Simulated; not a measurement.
According to LDA in a plane-wave PAW code, SrHfO3 in the cubic perovskite structure (Pm-3m) relaxes to a = 4.068 Å. Sr has 12 nearest neighbours from 2.88 Å (cuboctahedral); Hf has 6 nearest neighbours from 2.03 Å (octahedral). Its formation energy from the elements is -3.48 eV/atom, with no fitted shifts.

It is gapped at this level: 3.70 eV (indirect). The valence maximum lies at R and the conduction minimum at Γ.

The bulk modulus is 184 GPa. The relaxed-ion elastic constants in GPa are C11 = 397, C12 = 78.3, C44 = 82.9. The elastic constants imply a Debye temperature near 519 K. Perturbation theory gives ε∞ = 4.48. Born charges are Sr +2.59, Hf +5.80, O -2.79 e. The phonon dispersion is unstable, down to 186i cm⁻¹. Without the LO–TO term the highest mode at Γ lies at 614 cm⁻¹.

The workflow started from a Materials Project entry (that database holds measured and hypothetical structures alike); the Crystallography Open Database files this formula in space group No. 221, but the cells were not matched. Whether it is the stable phase at ambient conditions was not checked. The cell was relaxed with LDA under the symmetry of its start. The run is not spin-polarised. The references are the lowest solids computed at this level, not always the standard phases (solids in place of the gases). Scalar-relativistic: spin–orbit coupling is off unless named, which matters more the heavier the elements.

Potentials: the later of the program's two PAW sets.
